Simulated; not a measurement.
The relaxed structure here is a generated cell of Pt: the first start was made by a random draw of sites in a space group, and the end was not matched to a known phase here, so it may be hypothetical. Known forms of Pt include space group No. 225.

The end point of a relaxation of Pt. Calculation: r2SCAN (plane waves to 500 eV, PAW, scalar-relativistic).

```cif
data_Pt
_chemical_formula_sum 'Pt1'
_space_group_name_H-M_alt 'P 1'
_space_group_IT_number 1
_cell_length_a 2.60343
_cell_length_b 2.60343
_cell_length_c 2.60343
_cell_angle_alpha 90.000
_cell_angle_beta 90.000
_cell_angle_gamma 90.000
loop_
_space_group_symop_operation_xyz
  'x, y, z'
loop_
_atom_site_label
_atom_site_type_symbol
_atom_site_fract_x
_atom_site_fract_y
_atom_site_fract_z
_atom_site_occupancy
Pt1 Pt 0.50000 0.50000 0.50000 1
```

Problem. Determine the symmetry and give the standard cell with its independent sites.

Solution. Space group Pm-3m (No. 221); a = 2.603 Å, b = 2.603 Å, c = 2.603 Å, α = 90.00°, β = 90.00°, γ = 90.00°

| atom | site | symmetry | x | y | z |
|---|---|---|---|---|---|
| Pt | 1b | m-3m | 0.5000 | 0.5000 | 0.5000 |

This is the AFLOW prototype A_cP1_221_a (A_h).

Problem. Give the shortest distances between elements (the closest pairs, up to four, under 3.6 Å).

Solution. Pt–Pt 2.60 Å.

The volume per atom is 17.65 Å³ and the band gap is no gap (metallic). The density of states at the Fermi level comes out as about 1.2 states/eV/atom (0.05 eV Fermi–Dirac broadening, 18×18×18 k-mesh).

The calculation was run without spin polarisation, so magnetism was not tested.

The run could not lose the symmetry of its start: the end is stationary, and may be a saddle point rather than a minimum.
